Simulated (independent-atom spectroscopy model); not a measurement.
Angle-resolved photoemission from 7.8 nm SiC on GaN

Calculated: angle-resolved photoelectron peak ratio of a uniform film on a substrate, with effective attenuation lengths from TPP-2M inelastic mean free paths (nominal band gaps) corrected for elastic scattering by the single-scattering albedo, Dirac-Hartree-Slater cross sections, magic-angle geometry in the dipole approximation. Angles are from the surface normal. Film SiC (2.99 g/cm³) on GaN (6.15 g/cm³), photon energy 1253.6 eV, peaks C 1s (film) and Ga 3p3/2 (substrate).

Attenuation lengths: 1.97 nm for the film peak in the film, 2.29 nm for the substrate peak in the film and 1.76 nm in the substrate.

The ratio is R = R∞·[1 − exp(−d/(L_f cos θ))]/exp(−d/(L_s cos θ)), with L_f and L_s the first two lengths and R∞ = 0.5862 the ratio of the bulk signals, which holds the third.

```
emission angle (°)  film/substrate ratio
                 0                  17.5
                10                  18.4
                20                  21.8
                30                  29.9
                40                  50.2
                45                  72.9
                50                   118
                55                   225
```
